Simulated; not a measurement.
A decomposition energy, worked out: SbAs4Au

Level of theory: DFT PBE, scalar-relativistic, plane waves, PAW. All cells share a 420 eV cutoff and Γ-centred k meshes spaced at most about 0.3 Å⁻¹ (about 0.25 or finer for metals, 2π included). No spin polarisation.

The zero of energy is the elements' standard structures at the same level; no fitted shifts are applied.

Temperature and zero-point effects are left out. These runs have no spin–orbit coupling, which can matter for Au and Sb. The reference form of As is held partly by dispersion forces, which this level lacks.

A trial structure of SbAs4Au (reached from: YbCu4Pd type (F-43m); relaxed: space group F-43m (No. 216), a = 8.006 Å) has a formation energy of 0.519 eV/atom. At its composition the lowest mixture among the elements and 4 reference phases computed alike (others may be missing) consists of these:

| phase | source | ΔE_f (eV/atom) |
| --- | --- | --- |
| As (solid) | element | -0.001 |
| Au (solid) | element | -0.003 |
| Sb2Au (Pa-3) | Materials Project | -0.072 |

The lowest database cells of As (-0.001) and Au (-0.003) lie slightly below the reference, hence the non-zero entries.

Question: Write the balanced decomposition and find its energy per atom, per formula unit and per mole of formula units.

Answer: Balancing Sb, As and Au gives 2 SbAs4Au → 8 As + Au + Sb2Au. The left side holds 12 atoms, and the products take 8/12 (As), 1/12 (Au) and 3/12 (Sb2Au) of them. The mixture therefore lies at 8/12 × (-0.001) + 1/12 × (-0.003) + 3/12 × (-0.072) = -0.019 eV/atom. The reaction energy is -0.019 − (0.519) = -0.538 eV/atom. Times 6 atoms that is -3.228 eV per SbAs4Au, and times 96.485 it is -311 kJ per mole of SbAs4Au. Decomposition is downhill, so the trial structure is unstable against this mixture.
